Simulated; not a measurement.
Here is the system:

Mo3Os (Cu3Au type, space group No. 221), a = 3.920 Å, b = 3.920 Å, c = 3.920 Å, α = 90.00°, β = 90.00°, γ = 90.00°.

This is the PBEsol-relaxed structure.

Q: All from DFT-PBEsol with PAW potentials, unless another level is named. Give the highest zone-centre frequency.

A: 34.0 meV.

Q: Give the Debye temperature from the elastic constants.

A: 344 K.

Space group Pm-3m (Cu3Au type). The cell is a constructed one: a structure type filled with these elements; neither database checked (COD, Materials Project) lists it. COD files the formula under space group No. 223. Its standing as an ambient phase is unchecked. Symmetry was held in the PBEsol relaxation; whether a distortion lowers the energy is not shown. No spin polarisation was allowed. As this level gives no gap, shear constants depend on the k-mesh and smearing (Fermi–Dirac, 0.1 eV here). Spin–orbit coupling is left out wherever it is not named.

Potentials: the earlier of the program's two PAW sets. The files were generated under PBE; for other functionals the program regenerates the frozen cores, and for LDA and PBEsol the local potential too.
